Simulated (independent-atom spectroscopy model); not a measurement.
**Microprobe k-ratios of LaS**

Material: LaS, density 5.696 g/cm³ (from a cell in the Crystallography Open Database). Simulated microprobe data: single-scattering Monte Carlo (8000 tracks, Dirac elastic cross sections, Joy-Luo stopping), k-ratios against notional pure-element standards, absorption on the way out, no fluorescence or Coster-Kronig feeding. H to Be give no line.

Input settings:

```yaml
task: "epma"
elements: ["La", "S"]
counts: [1, 1]
density: 5.696   # g/cm^3
beam_energy: 15.0   # keV
take_off_angle: 40   # deg
```

Beam 15 keV at normal incidence, take-off angle 40°.

| line | mass share (%) | k-ratio | k / mass fraction | escaping fraction | mean depth (nm) |
| --- | --- | --- | --- | --- | --- |
| La Lα | 81.2 | 0.753 | 0.93 | 0.93 | 260 |
| S Kα | 18.8 | 0.175 | 0.93 | 0.70 | 300 |

Run: 0.88 s of CPU time on 1 thread of Intel(R) Xeon(R) Processor @ 2.60GHz (shared host), peak memory 0.87 GiB. The time includes the standards where they had not yet been cached.
